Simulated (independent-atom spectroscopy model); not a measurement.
## X-ray reflectivity of IrO₂ / Sc / B₄C / MgO / InP

Simulated: specular X-ray reflectivity by Parratt recursion with Névot-Croce roughness and Henke factors; no beam divergence or background; θ is the grazing angle of incidence, not 2θ. Photon energy 10000 eV; layers from the top.

```
layer  density (g/cm³)  thickness (nm)  roughness of its top (nm)
 IrO₂            10.75            37.8                       0.73
   Sc             2.69            37.4                       0.79
  B₄C             2.48            20.8                       0.62
  MgO             3.47            18.9                       0.41
  InP             4.81       substrate                       0.17
```

(θ (°), log₁₀ R): (0.060, -0.01), (0.070, -0.01), (0.080, -0.01), (0.090, -0.01), (0.100, -0.02), (0.110, -0.02), (0.120, -0.02), (0.130, -0.02), (0.140, -0.02), (0.150, -0.03), (0.160, -0.03), (0.170, -0.03), (0.180, -0.03), (0.190, -0.03), (0.200, -0.04), (0.210, -0.04), (0.220, -0.04), (0.230, -0.05), (0.240, -0.05), (0.250, -0.06), (0.260, -0.06), (0.270, -0.07), (0.280, -0.08), (0.290, -0.09), (0.300, -0.10), (0.310, -0.12), (0.320, -0.15), (0.330, -0.21), (0.340, -0.36), (0.350, -0.60), (0.360, -0.60), (0.370, -0.72), (0.380, -1.07), (0.390, -1.21), (0.400, -0.98), (0.410, -1.00), (0.420, -1.12), (0.430, -1.45), (0.440, -1.91), (0.450, -1.47), (0.460, -1.40), (0.470, -1.36), (0.480, -1.41), (0.490, -1.75), (0.500, -2.20), (0.510, -2.17), (0.520, -1.88), (0.530, -1.71), (0.540, -1.69), (0.550, -1.76), (0.560, -2.04), (0.570, -2.54), (0.580, -2.51), (0.590, -2.50), (0.600, -2.15), (0.610, -1.91), (0.620, -2.02), (0.630, -2.29), (0.640, -2.39), (0.650, -2.77)

The reflectivity stays below one half from 0.34° on. Away from its ends the grid shows 4 minima deeper than 0.02 in log₁₀ R, and log₁₀ R is -2.8 at 0.65°. Above the critical angle this step would barely resolve the fastest fringes.
